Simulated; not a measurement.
CdSiN$_{2}$ in space group R-3m (No. 166; Cd on 3a, Si on 3b, N on 6c) at seven volumes, r²SCAN (plane waves, PAW), shape and atoms relaxed at each. One row is withheld.

```tsv
V (Å³/atom)	P (GPa)	gap on the k-mesh (eV)
9.060	26.34	2.43
9.359	?	?
9.657	7.34	1.85
9.956	0.01	1.58
10.255	-6.16	1.31
10.554	-11.33	1.06
10.852	-15.64	0.81
```

Question: Fit the shown pressures and predict the withheld one.

Answer: P = (3/2)B₀(x^(7/2) − x^(5/2))[1 + (3/4)(B′ − 4)(x − 1)] with x = (V₀/V)^(2/3). Least squares on the six rows gives V₀ = 9.956 Å³/atom, B₀ = 223 GPa, B′ = 4.76. At V = 9.359, x = 1.0421 and P = 15.98 GPa. The run itself gave 16.04 GPa.

Question: Do the same for the gap.

Answer: A parabola in y = ln(V/V₀) gives E_g = 1.58 + (-9.0)y + (1)y² eV; at y = -0.0618 that is 2.13 eV. The run gave 2.13 eV.

The start of the workflow was typed in or built on a structure type; neither database checked (COD, Materials Project) lists it. Whether it is the stable phase at ambient conditions was not checked. The r²SCAN relaxation kept the symmetry of its start; whether a distortion lowers the energy is not shown. Scalar-relativistic: spin–orbit coupling is off unless named, which matters more the heavier the elements.

Potentials: the earlier of the program's two PAW sets. The files were generated under PBE; for other functionals the program regenerates the frozen cores, and for LDA and PBEsol the local potential too.
